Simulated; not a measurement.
**RaF$_{2}$: levels along high-symmetry lines**

```
CELL_PARAMETERS angstrom
0.00000 3.18400 3.18400
3.18400 0.00000 3.18400
3.18400 3.18400 0.00000
ATOMIC_POSITIONS crystal
Ra 0.00000 0.00000 0.00000
F 0.25000 0.25000 0.25000
F 0.75000 0.75000 0.75000
```

Atoms are numbered in the order listed.

The cell is COD entry 1010655, as deposited and not checked against the literature; nothing was relaxed. It is an old determination, and later ones may differ.

No spin–orbit coupling, which matters for the heavy atoms here.

All numbers below come from DFT, PBE, all-electron LAPW, scalar-relativistic.

Settings: a Γ-centred 8×8×8 k mesh, Fermi–Dirac smearing of 0.03 eV, basis error target 0.5 meV/atom, no spin polarisation.

Points in fractions of the reciprocal vectors of this cell: Γ (0, 0, 0), X (0.5, 0, 0.5), U (0.625, 0.25, 0.625), K (0.375, 0.375, 0.75), L (0.5, 0.5, 0.5), W (0.5, 0.25, 0.75). The path joins them by straight lines in the order Γ–X–U–K–Γ–L–W–X; legs that retrace an earlier one aren't tabulated. Energies are in eV from the top of the valence band.

Q: Is there a gap, and where are the band edges?

A: 6.07 eV, indirect from the line K (0.375, 0.375, 0.75)–Γ to Γ.

Q: List the levels between -5 and 5 eV at the symmetry points.

A: 
Γ: -1.45 (×3), -0.17 (×3)
X: -1.54, -0.45 (×2), -0.31, -0.14 (×2)
U: -1.32, -0.60, -0.36 (×2), -0.21, -0.19
K: -1.32, -0.60, -0.36 (×2), -0.21, -0.19
L: -1.09 (×2), -0.78, -0.29, -0.13 (×2)
W: -1.30, -0.40, -0.36, -0.35, -0.30 (×2)

Kohn–Sham gaps of semilocal functionals usually fall short of measured ones.

Run time: the run behind this (3 atoms in its input) took 30 s of wall time on one thread (processor not recorded). The program was a development build.
